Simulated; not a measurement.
CoP:
```yaml
crystal:
  lattice:
    - [5.02674, 0.00000, 0.00000]
    - [0.00000, 3.25056, 0.00000]
    - [0.00000, 0.00000, 5.50373]
  atoms:
    - { symbol: Co, position: [0.49854, 0.25000, 0.69733] }
    - { symbol: Co, position: [0.50146, 0.75000, 0.30267] }
    - { symbol: Co, position: [0.00146, 0.75000, 0.19733] }
    - { symbol: Co, position: [0.99854, 0.25000, 0.80267] }
    - { symbol: P, position: [0.69142, 0.25000, 0.08160] }
    - { symbol: P, position: [0.30858, 0.75000, 0.91840] }
    - { symbol: P, position: [0.80858, 0.75000, 0.58160] }
    - { symbol: P, position: [0.19142, 0.25000, 0.41840] }
```

Relaxed with r²SCAN. Special points in fractions of this cell's reciprocal vectors: Γ (0.000, 0.000, 0.000); X (0.500, 0.000, 0.000); S (0.500, 0.500, 0.000); Y (0.000, 0.500, 0.000); Z (0.000, 0.000, 0.500); U (0.500, 0.000, 0.500); R (0.500, 0.500, 0.500); T (0.000, 0.500, 0.500).

**Question.** List the band energies nearest the Fermi level at these points for DFT-r²SCAN with PAW potentials.

**Answer.** In eV from the Fermi level; about four levels below and three above (degenerate sets whole), none deeper than 8.9 eV; points with the same levels are listed once.

```
k                    below                above
-  -----------------------  -------------------
Γ  -1.73 -1.38 -1.23 -0.40       0.94 0.98 1.97
X  -1.55 -1.55 -1.47 -1.47  0.19 0.19 0.45 0.45
S  -1.39 -1.39 -1.39 -1.39  0.45 0.45 0.45 0.45
Y  -1.44 -1.44 -0.02 -0.02  1.60 1.60 2.00 2.00
Z  -1.69 -1.69 -1.56 -1.56  0.07 0.07 0.23 0.23
U  -2.03 -2.03 -1.22 -1.22  0.26 0.26 1.59 1.59
R  -1.48 -1.48 -1.48 -1.48  1.55 1.55 1.55 1.55
T  -1.57 -1.57 -1.43 -1.43  0.15 0.15 1.08 1.08
```

Space group Pnma. The first step of the workflow began from a Materials Project structure, measured or hypothetical; the Crystallography Open Database files this formula in space group No. 62, but the cells were not matched. Its standing as an ambient phase is unchecked. The cell was relaxed with r²SCAN under the symmetry of its start; its stability against distortions is not shown here. No spin polarisation was allowed.

Potentials: the later of the program's two PAW sets.
